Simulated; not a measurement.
Given:

ScRu:
```xyz
2
Lattice="3.1667 0.0000 0.0000 0.0000 3.1667 0.0000 0.0000 0.0000 3.1667" Properties=species:S:1:pos:R:3 pbc="T T T"
Sc     1.5833     1.5833     1.5833
Ru     0.0000     0.0000     0.0000
```

This is the PBEsol-relaxed structure.

Task: All from PBEsol in a plane-wave PAW code, unless another level is named. Estimate the formation energy from the elements (no fitted shifts).

Result: -497 meV/atom.

Task: What about the density of states at the Fermi level?

Result: 0.88 states/eV per atom (mean over ±0.08 eV).

Task: Predict the gap with spin–orbit coupling.

Result: none (metallic).

Space group Pm-3m (CsCl type). The workflow started from an entry of the Crystallography Open Database (COD). Its standing as an ambient phase is unchecked. The PBEsol relaxation kept the symmetry of its start; of distortions, only those at the zone centre were tested. The run is not spin-polarised. The references are the lowest solids computed at this level, not always the standard phases. Scalar-relativistic: spin–orbit coupling is off unless named, which matters more the heavier the elements.

Potentials: the later of the program's two PAW sets.
